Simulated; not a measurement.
NaCuSe:
```xyz
6
Lattice="4.0994 0.0000 0.0000 0.0000 4.0994 0.0000 0.0000 0.0000 6.8975" Properties=species:S:1:pos:R:3 pbc="T T T"
Na     2.0497     0.0000     1.1249
Na     0.0000     2.0497     5.7726
Cu     0.0000     0.0000     3.4488
Cu     2.0497     2.0497     3.4488
Se     2.0497     0.0000     4.9779
Se     0.0000     2.0497     1.9196
```

Relaxed with PBE.

Question: Map the valence electron density (e/Å³), cut off at 2 on the plane through (0.500, 0.000, 0.163) spanned by u = [1, 0, 0] and v = [0, 0, 1] in lattice vectors, from PBE (plane waves, PAW).

Answer: x is the fraction of u, y of v (the angle between them is 90°; rows are the nearest grid lines); atoms in the plane: Na at (0.00, 0.00), Cu at (0.50, 0.34), Se at (0.00, 0.56).
```
|999910000000000019999|
|999610000000000016999|
|972100000000000001279|
|110000000000000000011|
|000000000000000000000|
|000000000000000000000|
|111000000000000000111|
|222110000000000011222|
|996321000000000123699|
|999631100000001136999|
|999942100000001249999|
|999942100000001249999|
|996321111222111123699|
|443221124787421122344|
|111111399999993111111|
|000001499999994100000|
|000001399999993100000|
|000000159999951000000|
|000000011222110000000|
|000000000010000000000|
|110000000000000000011|
|972100000000000001279|
|999610000000000016999|
|999910000000000019999|
```
Scale: ten equal steps from 0.015 (start of '0') to 2.00 (end of '9'), in the order '0123456789'; x runs from 0.000 to 1.00, y from 0.000 (bottom) to 1.00 (top).

The density is the valence pseudo-density with augmentation charge, so density and ELF within about 1 Å of a nucleus are not all-electron values.

Space group P4/nmm. The first step of the workflow began from a Materials Project structure, measured or hypothetical; the Crystallography Open Database files this formula in space group No. 129, but the cells were not matched. Its standing as an ambient phase is unchecked. The cell was relaxed with PBE under the symmetry of its start; of distortions, only those at the zone centre were tested. No spin polarisation was allowed.

Potentials: the later of the program's two PAW sets.
